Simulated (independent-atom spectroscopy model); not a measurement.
Simulated: angle-resolved photoelectron peak ratio of a uniform film on a substrate, with effective attenuation lengths from TPP-2M inelastic mean free paths (nominal band gaps) corrected for elastic scattering by the single-scattering albedo, Dirac-Hartree-Slater cross sections, magic-angle geometry in the dipole approximation. Angles are from the surface normal. Film PbS (6.8 g/cm³) on Al₂O₃ (3.95 g/cm³), photon energy 1486.7 eV, peaks Pb 4d5/2 (film) and O 1s (substrate).

Attenuation lengths: 1.91 nm for the film peak in the film, 1.74 nm for the substrate peak in the film and 2.06 nm in the substrate.

Q: The model is R = R∞·[1 − exp(−d/(L_f cos θ))]/exp(−d/(L_s cos θ)), with L_f and L_s the lengths of the film and substrate peaks in the film, and R∞ = 1.021 the ratio of the two bulk signals. How thick is the film?

| emission angle (°) | film/substrate ratio |
| --- | --- |
| 0 | 0.419 |
| 10 | 0.427 |
| 20 | 0.452 |
| 30 | 0.499 |
| 40 | 0.583 |
| 45 | 0.646 |
| 50 | 0.733 |
| 55 | 0.855 |

A: d = 0.64 nm. At normal emission 1 − exp(−d/L_f) = 0.284 and exp(−d/L_s) = 0.693, which gives R ≈ 0.419.
